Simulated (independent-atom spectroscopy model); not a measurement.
Simulated for a thin foil from relativistic binary-encounter-Bethe cross sections with tabulated yields, Coster-Kronig feeding and branching; no absorption or detector response. Only a fixed set of main lines is modelled (Kα, Kβ; from Sc Lℓ, Lη, Lα, Lβ1-4,6,15, Lγ1-3; from Gd Mα and Mβ, which are rough), and Siegbahn partners within 80 eV are merged at their weighted mean. Lines under 0.5 % are left out. Conditions: 120 keV beam, spectrum up to 20 keV.

**Question.** Which composition gives this spectrum?

| energy (keV) | relative intensity |
| --- | --- |
| 0.525 | 98.5 |
| 0.678 | 2.3 |
| 0.693 | 0.62 |
| 0.776 | 26.3 |
| 0.791 | 7.5 |
| 0.866 | 1.5 |
| 2.347 | 100.0 |
| 2.444 | 51.6 |
| 3.335 | 1.0 |
| 3.768 | 27.7 |
| 4.029 | 12.4 |
| 4.101 | 5.1 |
| 4.302 | 3.7 |
| 4.572 | 1.7 |
| 4.829 | 1.1 |
| 6.925 | 29.0 |
| 7.649 | 3.9 |
| 9.184 | 2.9 |
| 10.450 | 5.6 |
| 10.551 | 49.1 |
| 11.349 | 0.51 |
| 12.142 | 0.71 |
| 12.307 | 2.4 |
| 12.614 | 18.6 |
| 12.620 | 10.5 |
| 12.794 | 2.6 |
| 14.765 | 3.8 |
| 15.097 | 0.62 |
| 15.216 | 0.73 |

In this model the signal per atom, relative to the largest, is 0.328 for the peak at 0.525, 0.581 for the peak at 6.925, 1.00 for the peak at 2.347, 0.553 for the peak at 3.768.

A. CoTePb₂O₆
B. Co₂Te₂PbO₄
C. Co₂Te₂Pb₃O₁₂
D. Co₂Te₂Pb₃O₅

**Answer.** A. Assignments: 0.525 O Kα1,2, 0.678 Co Lℓ, 0.693 Co Lη, 0.776 Co Lα1,2, 0.791 Co Lβ1, 0.866 Co Lβ3,4, 2.347 Pb Mα1,2, 2.444 Pb Mβ, 3.335 Te Lℓ, 3.768 Te Lα1,2, 4.029 Te Lβ1, 4.101 Te Lβ3,4, 4.302 Te Lβ2,15, 4.572 Te Lγ1, 4.829 Te Lγ2,3, 6.925 Co Kα1,2, 7.649 Co Kβ1,3, 9.184 Pb Lℓ, 10.450 Pb Lα2, 10.551 Pb Lα1, 11.349 Pb Lη, 12.142 Pb Lβ6, 12.307 Pb Lβ4, 12.614 Pb Lβ1, 12.620 Pb Lβ2,15, 12.794 Pb Lβ3, 14.765 Pb Lγ1, 15.097 Pb Lγ2, 15.216 Pb Lγ3. Intensity over signal per atom gives O 98.5/0.328 ≈ 300, Co 29.0/0.581 ≈ 50, Pb 100.0/1.00 ≈ 100, Te 27.7/0.553 ≈ 50, in the ratio 6 : 1 : 2 : 1.
